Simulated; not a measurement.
**Li₂VGa₃O₈ — quadrupolar parameters**

The cell is a computed structure from the Materials Project (it need not be an observed phase), atoms as given.

```
Li V Ga O
1.0
     5.19017    0.00000    0.00000
     0.00320    5.44755    0.00000
     0.04115    0.01681    6.70801
Li V Ga O
2 1 3 8
Direct
  0.50742 0.42948 0.86911
  0.99399 0.08244 0.38461
  0.50061 0.92662 0.12372
  0.00241 0.57309 0.62536
  0.51703 0.42439 0.38942
  0.98857 0.08754 0.85496
  0.83346 0.96864 0.10107
  0.92966 0.90446 0.63443
  0.42949 0.61366 0.15318
  0.35520 0.51485 0.61667
  0.86538 0.41528 0.40349
  0.87987 0.40368 0.84936
  0.39120 0.09781 0.32659
  0.35153 0.05805 0.91781
```

Atom numbers follow the list; atoms alike are taken as one site, whose name carries the number of the first.

Computed with an electronic-structure code: DFT, r2SCAN, plane waves and PAW, scalar-relativistic, 500 eV cutoff, Γ-centred 4×4×3 k-points, Fermi–Dirac smearing 0.02 eV.

C_Q = eQV_zz/h, which is 24.18 MHz for Q = 1 b and V_zz = 10²¹ V/m²; η = (V_xx − V_yy)/V_zz.

Li-6: I = 1, Q = -0.8080 mb; ⁵¹V: I = 7/2, Q = -52.00 mb; 71Ga: I = 3/2, Q = 107.0 mb; 17O: I = 5/2, Q = -25.58 mb. Quadrupole moments are those of Pyykkö's year-2017 table.

```
site  atoms (order as listed)                                                         first shell  V_zz (10²¹ V/m²)     η  C_Q (MHz)
 Li1                        1                              4 O at 1.93–2.20 Å; also 1 O at 3.26 Å              0.20  0.93     -0.004
 Li2                        2                              4 O at 1.94–2.17 Å; also 1 O at 3.16 Å              0.18  0.97     -0.004
   V                        3                                                  4 O at 1.74–1.75 Å             -3.71  0.60       4.66
 Ga4                        4                                                  4 O at 1.85–1.87 Å             -2.67  0.39      -6.91
 Ga5                        5                                                  4 O at 1.81–1.94 Å            -10.25  0.62      -26.5
 Ga6                        6                                                  4 O at 1.81–1.94 Å            -11.01  0.70      -28.5
  O7                        7                       1 V at 1.75 Å, 1 Ga at 1.94 Å, 1 Li at 2.17 Å              4.67  0.88      -2.89
  O8                        8                                 2 Ga at 1.81–1.85 Å, 1 Li at 1.96 Å              8.41  0.88      -5.20
  O9                        9                       1 V at 1.75 Å, 1 Ga at 1.94 Å, 1 Li at 2.19 Å              5.20  0.80      -3.21
 O10                       10                                 2 Ga at 1.81–1.86 Å, 1 Li at 1.93 Å              7.88  0.86      -4.88
 O11                       11                                 2 Ga at 1.81–1.87 Å, 1 Li at 1.94 Å              7.80  0.96      -4.83
 O12                       12                                 2 Ga at 1.81–1.87 Å, 1 Li at 1.94 Å              7.64  0.97      -4.72
 O13                       13  1 V at 1.74 Å, 1 Ga at 1.94 Å, 1 Li at 2.10 Å; also 1 Li at 3.16 Å              4.70  0.71      -2.91
 O14                       14                       1 V at 1.74 Å, 1 Ga at 1.94 Å, 1 Li at 2.20 Å              4.96  0.67      -3.07
```

At this cell the r2SCAN pressure is -6 GPa, so with r2SCAN the cell would shrink if it were relaxed. The entry's cell may itself be off. The largest force is 1.0 eV/Å, so the atoms aren't at the calculated equilibrium and relaxing them would move these values. With these PAW files V_zz is typically within 2 to 3 % of all-electron values, but misses above 10 % occur on Li. Where η is near 1 the sign of V_zz means little.

Timing: the run behind this (14 atoms in its input) took 1.8 min of wall time on one thread of Arm Neoverse V2. The command was `dft run input.yaml --threads 1 --pin off --max-ram 2560MiB --backend cpu --events-out ev --progress --plain --runs-dir out`. The host was shared, so the time is rough. The program was a development build.
